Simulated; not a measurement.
Ru (fcc (Cu type), space group No. 225) under volume change, r²SCAN+D4 in a plane-wave PAW code, scaled uniformly.

```json
[
 {"V (Å³/atom)": "12.267", "E − E(relaxed) (meV/atom)": "138.0", "P (GPa)": "39.88"},
 {"V (Å³/atom)": "12.671", "E − E(relaxed) (meV/atom)": "57.6", "P (GPa)": "24.23"},
 {"V (Å³/atom)": "13.076", "E − E(relaxed) (meV/atom)": "13.6", "P (GPa)": "11.07"},
 {"V (Å³/atom)": "13.480", "E − E(relaxed) (meV/atom)": "0.0", "P (GPa)": "0.00"},
 {"V (Å³/atom)": "13.885", "E − E(relaxed) (meV/atom)": "12.1", "P (GPa)": "-9.30"},
 {"V (Å³/atom)": "14.289", "E − E(relaxed) (meV/atom)": "45.7", "P (GPa)": "-17.10"},
 {"V (Å³/atom)": "14.693", "E − E(relaxed) (meV/atom)": "97.3", "P (GPa)": "-23.62"}
]
```

### Question
What does a third-order Birch–Murnaghan fit give for V₀, B₀ and B′?

### Answer
V₀ = 13.48 Å³/atom, B₀ = 337 GPa, B′ = 4.8.

Space group Fm-3m (fcc (Cu type)). The workflow started from an entry of the Crystallography Open Database (COD), which files this formula under 2 space groups. It is not the phase usual at ambient conditions (space group No. 194). The r²SCAN+D4 relaxation kept the symmetry of its start; its stability against distortions is not shown here. The run is not spin-polarised. The pairwise dispersion correction was not fitted to metals.

Potentials: the later of the program's two PAW sets.
